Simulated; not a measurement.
Here is the system:

AsRu:
```yaml
crystal:
  lattice:
    - [3.03990, 0.00000, 0.00000]
    - [0.00000, 3.03990, 0.00000]
    - [0.00000, 0.00000, 3.03990]
  atoms:
    - { symbol: Ru, position: [0.00000, 0.00000, 0.00000] }
    - { symbol: As, position: [0.50000, 0.50000, 0.50000] }
```

This is the PBEsol-relaxed structure.

Q: All from the unnamed program at the PBEsol level (PAW), unless another level is named. Predict the electronic character.

A: metallic (no gap).

Q: And the density of states at the Fermi level?

A: 1.2 states/eV per atom (mean over ±0.08 eV).

Q: Predict the gap with spin–orbit coupling.

A: none (metallic).

Space group Pm-3m (CsCl type). A made-up cell: these elements were put on the sites of a structure type; neither database checked (COD, Materials Project) lists it. Whether it is the stable phase at ambient conditions was not checked. Symmetry was held in the PBEsol relaxation; of distortions, only those at the zone centre were tested. No spin polarisation was allowed. Scalar-relativistic: spin–orbit coupling is off unless named, which matters more the heavier the elements.

Potentials: the earlier of the program's two PAW sets. The files were generated under PBE; for other functionals the program regenerates the frozen cores, and for LDA and PBEsol the local potential too.
